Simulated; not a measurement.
MgSe:
```yaml
crystal:
  lattice:
    - [0.00000, 2.75417, 2.75417]
    - [2.75417, 0.00000, 2.75417]
    - [2.75417, 2.75417, 0.00000]
  atoms:
    - { symbol: Mg, position: [0.00000, 0.00000, 0.00000] }
    - { symbol: Se, position: [0.50000, 0.50000, 0.50000] }
```

Relaxed with PBE. Special points in fractions of this cell's reciprocal vectors: Γ (0.000, 0.000, 0.000); X (0.500, 0.000, 0.500); U (0.625, 0.250, 0.625); K (0.375, 0.375, 0.750); L (0.500, 0.500, 0.500); W (0.500, 0.250, 0.750).

List the band energies nearest the valence-band maximum at these points for PBE with spin–orbit coupling (plane waves, PAW).

In eV from the valence-band maximum; about four levels below and three above (degenerate sets whole), none deeper than 8.9 eV; points with the same levels are listed once.

```json
[
 {"k": "Γ", "below": "0.00 0.00 0.00 0.00", "above": "2.27 2.27 7.29 7.29 7.29 7.29"},
 {"k": "X", "below": "-1.95 -1.95 -1.74 -1.74", "above": "1.63 1.63 3.92 3.92"},
 {"k": "U", "below": "-3.34 -3.34 -1.50 -1.50", "above": "2.88 2.88 6.11 6.11"},
 {"k": "L", "below": "-0.82 -0.82 -0.56 -0.56", "above": "3.66 3.66 5.94 5.94 5.94 5.94"},
 {"k": "W", "below": "-3.24 -3.24 -2.58 -2.58", "above": "4.29 4.29 6.75 6.75"}
]
```

Space group Fm-3m (rock salt). The cell was relaxed with PBE under the symmetry of its start.

Potentials: the later of the program's two PAW sets.
